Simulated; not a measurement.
LiF in space group P6_3/mmc (No. 194; Li on 2d, F on 2c) under volume change, PBEsol in a plane-wave PAW code, shape and atoms relaxed at each volume.

```tsv
V (Å³/atom)	E − E(relaxed) (meV/atom)	P (GPa)	gap on the k-mesh (eV)
8.598	16.7	6.81	8.07
8.881	7.1	4.18	7.90
9.164	1.7	1.93	7.74
9.448	0.0	0.01	7.58
9.731	1.5	-1.63	7.44
10.015	5.6	-3.04	7.30
10.298	12.1	-4.25	7.17
```

Q: What does a third-order Birch–Murnaghan fit give for V₀, B₀ and B′?

A: V₀ = 9.45 Å³/atom, B₀ = 59.1 GPa, B′ = 4.2.

Q: How does the gap respond to pressure near equilibrium?

A: dE_g/d ln V ≈ -5.0 eV, so dE_g/dP = −(dE_g/d ln V)/B₀ ≈ 84 meV/GPa (for the gap sampled on this mesh).

The start of the workflow was typed in or built on a structure type; neither database checked (COD, Materials Project) lists it. It is not the phase usual at ambient conditions (space group No. 225). The PBEsol relaxation kept the symmetry of its start; whether a distortion lowers the energy is not shown.

Potentials: the later of the program's two PAW sets.
